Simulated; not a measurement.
The calculation used an electronic-structure code, DFT PBEsol, scalar-relativistic, plane waves, PAW.

Settings: cutoff 420 eV, Γ-centred mesh 12×12×10 on the computed 2-atom cell, Gaussian smearing of 0.10 eV; no spin polarisation.

Structure with the computed forces (eV/Å) in the last three columns:

```xyz
2
Lattice="3.0090 0.0000 0.0000 0.0000 3.0090 0.0000 0.0000 0.0000 4.0410" Properties=species:S:1:pos:R:3:forces:R:3 pbc="T T T" pressure_GPa=-2.84
Ti    1.5045    1.5045    2.0205    0.1200   -0.0480    0.0300
Hg    0.0414   -0.0164    0.0066   -0.1200    0.0480   -0.0300
```

Stress tensor (GPa, compression positive):

```
-2.94 -0.02  0.02
-0.02 -2.92 -0.01
 0.02 -0.01 -2.65
```

Spin–orbit coupling is left out, which can shift energies with elements as heavy as these.

The PBEsol single point behind this (2 atoms in its input) took 79 s of wall time on one thread (processor not recorded). The program was a development build.
